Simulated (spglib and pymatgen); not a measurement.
## K₂PdF₆ in P-3m1

```cif
data_F6K2Pd
_chemical_formula_sum 'K2 Pd1 F6'
_space_group_name_H-M_alt 'P-3m1'
_space_group_IT_number 164
_space_group_name_Hall '-P 3 2"'
_cell_length_a 5.69203
_cell_length_b 5.69203
_cell_length_c 4.60172
_cell_angle_alpha 90.000
_cell_angle_beta 90.000
_cell_angle_gamma 120.000
loop_
_atom_site_label
_atom_site_type_symbol
_atom_site_symmetry_multiplicity
_atom_site_Wyckoff_symbol
_atom_site_fract_x
_atom_site_fract_y
_atom_site_fract_z
_atom_site_occupancy
K1 K 2 d 0.66667 0.33333 0.28308 1
Pd1 Pd 1 a 0.00000 0.00000 0.00000 1
F1 F 6 i 0.16358 0.32716 0.22729 1
```

How many optical modes are there at Γ, of which symmetry, and which show in IR and Raman spectra?

Point group -3m, 9 atoms in the primitive cell, 27 modes. Γ = 3A1g + A2g + 4Eg + A1u + 4A2u + 5Eu. Acoustic: A2u + Eu. IR active: 3A2u + 4Eu. Raman active: 3A1g + 4Eg. Silent: A2g + A1u. (Labels as in phonopy's character tables, standard setting.)

The structure is the DFT-relaxed one (GGA, GGA+U or r2SCAN) of Materials Project entry mp-7979. (spglib and pymatgen; tolerance 0.01 Å.)
